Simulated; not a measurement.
LiCl (rock salt, Fm-3m) under volume change, r²SCAN in a plane-wave PAW code, scaled uniformly.

```tsv
V (Å³/atom)	E − E(relaxed) (meV/atom)	P (GPa)	gap on the k-mesh (eV)
15.193	17.4	4.03	7.69
15.694	7.3	2.47	7.66
16.195	1.7	1.14	7.49
16.696	0.0	0.00	7.29
17.197	1.5	-0.96	7.11
17.698	5.8	-1.78	6.94
18.199	12.5	-2.48	6.78
```

Problem. What does a third-order Birch–Murnaghan fit give for V₀, B₀ and B′?

Solution. V₀ = 16.70 Å³/atom, B₀ = 34.7 GPa, B′ = 4.4.

Problem. Read from the table how the gap responds to pressure near equilibrium, and whether the trend holds under stronger compression.

Solution. The gap sampled on this mesh widens with pressure, from 7.11 eV at -0.96 GPa to 7.49 eV at 1.14 GPa. The trend doesn't hold: between 2.47 and 4.03 GPa the gap only goes from 7.66 to 7.69 eV, so a straight line through all seven points would understate the slope near equilibrium.

The cell was relaxed with r²SCAN under the symmetry of its start.

Potentials: the earlier of the program's two PAW sets. The files were generated under PBE; for other functionals the program regenerates the frozen cores, and for LDA and PBEsol the local potential too.
